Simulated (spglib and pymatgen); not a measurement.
Space group Fm-3m (No. 225); a = b = c = 4.0250 Å, α = β = γ = 90.00°

```json
[
 {"atom": "H", "site": "4b", "symmetry": "m-3m", "x": "0.5000", "y": "0.5000", "z": "0.5000"},
 {"atom": "Rh", "site": "4a", "symmetry": "m-3m", "x": "0.0000", "y": "0.0000", "z": "0.0000"}
]
```

Problem. Do the factor-group analysis of the Γ-point phonons.

Solution. Point group m-3m, 2 atoms in the primitive cell, 6 modes. Γ = 2T1u. Acoustic: T1u. IR active: T1u. Raman active: none. Silent: none. (Labels as in phonopy's character tables, standard setting.)

Coordinates from mp-24722 of the Materials Project (computed, not measured). (spglib and pymatgen; tolerance 0.01 Å.)
